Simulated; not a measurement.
SiRu in space group P2_13 (No. 198; Si on 4a, Ru on 4a) at seven volumes, the unnamed program at the HSE06 level (PAW), atoms relaxed at each in a fixed cubic cell. One row is withheld.

```
V (Å³/atom)  P (GPa)
-----------  -------
11.687         28.86
12.073             ?
12.458          7.96
12.843          0.00
13.228         -6.60
13.614        -12.05
13.999        -16.66
```

Question: Fit the shown pressures and predict the withheld one.

Answer: P = (3/2)B₀(x^(7/2) − x^(5/2))[1 + (3/4)(B′ − 4)(x − 1)] with x = (V₀/V)^(2/3). Least squares on the six rows gives V₀ = 12.844 Å³/atom, B₀ = 241 GPa, B′ = 5.07. At V = 12.073, x = 1.0421 and P = 17.46 GPa. The run itself gave 17.51 GPa.

The HSE06 relaxation kept the symmetry of its start. No spin polarisation was allowed.

Potentials: the later of the program's two PAW sets.
